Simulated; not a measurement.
Simulated powder pattern, Mo Kα, λ = 0.71073 Å (kinematic, ideal powder, no thermal factors, no anomalous dispersion; the 30 strongest lines at most, above 1 %, up to 2θ = 45°):

| 2θ (°) | I/Imax (%) |
|---|---|
| 7.18 | 15 |
| 10.17 | 100 |
| 14.40 | 49 |
| 16.11 | 9.2 |
| 17.66 | 53 |
| 20.42 | 38 |
| 21.67 | 5.3 |
| 22.86 | 27 |
| 25.07 | 14 |
| 26.11 | 2.5 |
| 27.12 | 33 |
| 29.03 | 6.8 |
| 29.94 | 3.4 |
| 30.83 | 17 |
| 32.55 | 19 |
| 33.37 | 2.5 |
| 34.18 | 8.2 |
| 35.75 | 14 |
| 36.52 | 1.2 |
| 37.27 | 19 |
| 39.44 | 2.2 |
| 40.14 | 9.8 |
| 41.52 | 4.4 |
| 42.19 | 1.2 |
| 42.86 | 7.9 |
| 44.17 | 8.9 |

The pattern belongs to a structure relaxed with r²SCAN in a plane-wave PAW code.

Task: Which of these materials gives this?
A) CdSe, wurtzite
B) BaTiO3, cubic perovskite
C) CsPbCl3, cubic perovskite
D) SrVO3, cubic perovskite

Result: C, CsPbCl3, cubic perovskite

Task: Give the lattice parameters.

Result: a = 5.671 Å.

Space group Pm-3m (cubic perovskite). This is a known high-temperature phase of the composition, computed here at zero pressure and temperature. The cell was relaxed with r²SCAN under the symmetry of its start; whether a distortion lowers the energy is not shown. Scalar-relativistic: spin–orbit coupling is off unless named, which matters more the heavier the elements.

Potentials: the later of the program's two PAW sets.
